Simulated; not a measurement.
## Calculated with an electronic-structure code: YbTl₂ClO₄, settings compared

input.yaml:

```yaml
crystal:
  lattice:
    - [3.864529, 0.0, 0.0]
    - [0.0, 3.864529, 0.0]
    - [0.0, 0.0, 8.888249]
  atoms:
    - { symbol: Yb, position: [0.0, 0.0, 0.0] }
    - { symbol: Tl, position: [0.5, 0.5, 0.7155] }
    - { symbol: Tl, position: [0.5, 0.5, 0.2845] }
    - { symbol: O, position: [0.5, 0.0, 0.836] }
    - { symbol: O, position: [0.0, 0.5, 0.836] }
    - { symbol: O, position: [0.5, 0.0, 0.164] }
    - { symbol: O, position: [0.0, 0.5, 0.164] }
    - { symbol: Cl, position: [0.0, 0.0, 0.5] }
  symmetry: { tolerance: 0.0003 }
kpoints:
  mp_grid: { grid: [5, 5, 2], shift: [0, 0, 0] }
magnetization:
  spin_polarized: false
scf:
  occupations: { method: fermi_dirac }
hamiltonian:
  pseudopotentials: { kind: paw }
  xc: r2scan
basis:
  ecutwfc: 500
output:
  forces: true
  stress: true
  eigenvalues: true
relax:
  max_steps: 40
  cell: {}
```

The command:

```bash
dft run input.yaml --threads 1 --pin off --max-ram 2560MiB --backend cpu --events-out ev --progress --plain --runs-dir out
```

Origin of the cell: a known structure type with other elements, at an estimated volume, so it need not be a known compound.

The smearing width isn't typed, so it takes its default of 0.1 eV.

Output of this run (shortened):

```
SCF iter   1: F=—  HF=-40081.049749 eV  Δρ=2.45e-2  dr2=1.04e0  dr2_τ=2.68e-1  defer=8
SCF iter   2: F=—  HF=-40081.811481 eV  Δρ=1.07e-1  dr2=1.85e1  dr2_τ=3.20e-2  defer=15  recentre
SCF iter   3: F=—  HF=-40081.137223 eV  Δρ=9.19e-3  dr2=1.51e-1  dr2_τ=2.84e-3  defer=17
SCF iter   4: F=—  HF=-40081.209237 eV  Δρ=3.35e-2  dr2=1.67e0  dr2_τ=2.95e-3  defer=17  recentre
SCF iter   5: F=—  HF=-40081.137128 eV  Δρ=5.02e-3  dr2=3.28e-2  dr2_τ=7.66e-4  defer=17
[… 4 lines left out …]
SCF iter  10: F=—  HF=-40081.139490 eV  Δρ=7.42e-5  dr2=1.30e-5  dr2_τ=6.43e-7  defer=16
SCF iter  11: F=—  HF=-40081.139492 eV  Δρ=2.57e-4  dr2=9.37e-5  dr2_τ=6.02e-7  defer=16
SCF iter  12: F=—  HF=-40081.139488 eV  Δρ=6.25e-5  dr2=6.75e-6  dr2_τ=2.68e-8  defer=16
SCF iter  13: F=—  HF=-40081.139488 eV  Δρ=2.49e-5  dr2=9.27e-7  dr2_τ=9.65e-9  defer=16
SCF iter  14: F=-40081.139488 eV  HF=-40081.139488 eV  Δρ=5.93e-6  dr2=4.74e-8  dr2_τ=4.84e-10
relax step   1: F+E_penalty+E_count = -40081.139488 eV  Δ(F+E_penalty+E_count) = +0.000e0 eV  max|allowed force component| = 7.135e-1 eV/Å  Δτ_max = 0.0000 Å  P = -3.592 GPa  Ω = 132.742 Å³ […]
relax step   2: F+E_penalty+E_count = -40081.452532 eV  Δ(F+E_penalty+E_count) = -3.130e-1 eV  max|allowed force component| = 3.374e-1 eV/Å  Δτ_max = 0.1259 Å  P = +0.883 GPa  Ω = 129.226 Å³ […]
relax step   3: F+E_penalty+E_count = -40081.477926 eV  Δ(F+E_penalty+E_count) = -2.539e-2 eV  max|allowed force component| = 8.914e-2 eV/Å  Δτ_max = 0.0416 Å  P = -0.275 GPa  Ω = 129.436 Å³ […]
relax step   4: F+E_penalty+E_count = -40081.478879 eV  Δ(F+E_penalty+E_count) = -9.529e-4 eV  max|allowed force component| = 2.797e-2 eV/Å  Δτ_max = 0.0052 Å  P = +0.002 GPa  Ω = 129.245 Å³ […]
relax step   5: F+E_penalty+E_count = -40081.478987 eV  Δ(F+E_penalty+E_count) = -1.082e-4 eV  max|allowed force component| = 4.513e-3 eV/Å  Δτ_max = 0.0038 Å  P = +0.041 GPa  Ω = 129.324 Å³ […]
relax step   6: F+E_penalty+E_count = -40081.477944 eV  Δ(F+E_penalty+E_count) = +1.043e-3 eV  max|allowed force component| = 4.714e-3 eV/Å  Δτ_max = 0.0000 Å  P = +0.048 GPa  Ω = 129.324 Å³  stress off target by 5.76e-2 GPa […]
relax step   7: F+E_penalty+E_count = -40081.477944 eV  Δ(F+E_penalty+E_count) = +1.295e-7 eV  max|allowed force component| = 5.680e-4 eV/Å  Δτ_max = 0.0026 Å  P = +0.019 GPa  Ω = 129.462 Å³ […]
relax step   8: F+E_penalty+E_count = -40081.477998 eV  Δ(F+E_penalty+E_count) = -5.397e-5 eV  max|allowed force component| = 5.757e-4 eV/Å  Δτ_max = 0.0000 Å  P = +0.019 GPa  Ω = 129.462 Å³  stress off target by 2.85e-2 GPa […]
SCF 8 converged in 9 iterations: F = -40081.477998 eV  dr2 = 1.27e-11
basis re-selected at this cell: Δ(F+E_penalty+E_count) = -5.397e-5 eV, ΔP = -0.000 GPa vs the last step (what re-selecting the basis moved, of the pressure what is left beyond the Pulay corre […]
SCF converged after 9 iterations
Free energy (F): -40081.477998 eV
Harris-Foulkes:  -40081.477998 eV  (|F-HF|=0.00e0)
Internal energy: -40081.271728 eV  (E = F + TS)
E sigma→0 (E₀):  -40081.374863 eV
Entropy (-TS):   -0.206269 eV (-25.784 meV/atom)
Fermi energy:    8.457222 eV
--- Per-component energies (eV) ---
  E_band       = -42.264133
  E_kinetic    = 1914.532170
  E_local      = -12023.580981  (includes V_loc(G=0)·N_el)
  E_nonlocal   = 1362.331578
  E_hartree    = 5152.286801
  E_xc         = -992.651770
  E_vxc        = -1096.074121  (∫ρ·V_xc dr)
  E_paw        = -29050.619126  (= ΣΔE_a)
  E_vpaw       = -575.588947  (= ΣTr[D̂ρ^β])
  E_aug_tail   = 0.004083  (compensation charges beyond the density's cutoff)
  E_vtau       = 71.538866  (kinetic-family band-sum trace: ∫τ·v_τ [+ j·A + Jᵃ·Aᵃ] dr)
  E_ewald      = -6446.239043
  E_core_change = 2.664558  (= ΣΔE_core)
  E_smearing   = -0.206269  (= −TS)
  Σ components = -40081.477998   (vs F -40081.477998, Δ=0.00e0)
--- Forces (eV/Å), atoms counted from 1 ---
  atom   1  Yb     0.000000     0.000000     0.000000
  atom   2  Tl     0.000000     0.000000    -0.000498
  atom   3  Tl    -0.000000     0.000000     0.000498
  atom   4  O      0.000000     0.000000    -0.000576
  atom   5  O     -0.000000    -0.000000    -0.000576
  atom   6  O      0.000000     0.000000     0.000576
  atom   7  O     -0.000000     0.000000     0.000576
  atom   8  Cl     0.000000    -0.000000     0.000000
  max |Σ_I F_I| component: 1.73e-17 eV/Å
--- Stress (GPa, compression-positive) ---
        0.014230       0.000000       0.000000
        0.000000       0.014230       0.000000
        0.000000       0.000000       0.028495
  P = ⅓ Tr σ = 0.0190 GPa (0.190 kbar)
--- Relaxed structure (6 steps of the walk, 6 accepted, 2 SCFs on fresh bases) ---
  F+E_penalty+E_count = -40081.477998 eV   max|allowed force component| = 5.757e-4 eV/Å   (the final SCF, on the basis selected at the relaxed cell)
  cell:  # Å, volume = 129.4616 Å³
    - [3.915084, 0.0, 0.0]
    - [0.0, 3.915084, 0.0]
    - [0.0, 0.0, 8.446153]
  atoms:
    - { symbol: Yb, position: [0.0, 0.0, -2.071e-19] }
    - { symbol: Tl, position: [0.5, 0.5, 0.727015] }
    - { symbol: Tl, position: [0.5, 0.5, 0.272985] }
    - { symbol: O, position: [0.5, 0.0, 0.844274] }
    - { symbol: O, position: [0.0, 0.5, 0.844274] }
    - { symbol: O, position: [0.5, 0.0, 0.155726] }
    - { symbol: O, position: [0.0, 0.5, 0.155726] }
    - { symbol: Cl, position: [0.0, 0.0, 0.5] }
```

The same input was run again with these changes:

1. `scf.eigensolver.kind` default → davidson; `basis.precision` default → f64
2. `accuracy` default → medium
3. `scf.algorithm` default → direct_min
4. `scf.mixing` default → { algorithm: anderson, beta: 0.95, ndim: 1, preconditioner: none }; `scf.max_iter` default → 60

| run | end | SCF iterations | volume (Å³/atom) | max force component (eV/Å) | moment (μB) | ΔE(σ→0) (meV/atom) |
| --- | --- | --- | --- | --- | --- | --- |
| base | converged | 83 | 16.18 | 0.001 | – | 0 |
| 1 | converged | 87 | 16.18 | 0.000 | – | 0.00 |
| 2 | converged | 83 | 16.18 | 0.001 | – | 0.00 |
| 3 | converged | 50 | 16.18 | 0.001 | – | 0.00 |
| 4 | cut by time | 91 | – | – | – | – |

Energies are compared only where functional, datasets, charge and starting cell are the same.

Caveats of the base run: f shells without a U or exact exchange are poorly placed; no spin polarisation, so a magnetic state may lie lower; no spin-orbit coupling, though heavy elements are present; the k mesh is coarse if the cell is a metal; the relaxation held the start's symmetry, so the end may be a saddle point.

The base run ran for 73 s on 1 thread of Intel(R) Xeon(R) 6975P-C (Granite Rapids) (shared host), peak memory 0.88 GiB, from the program's own first density.
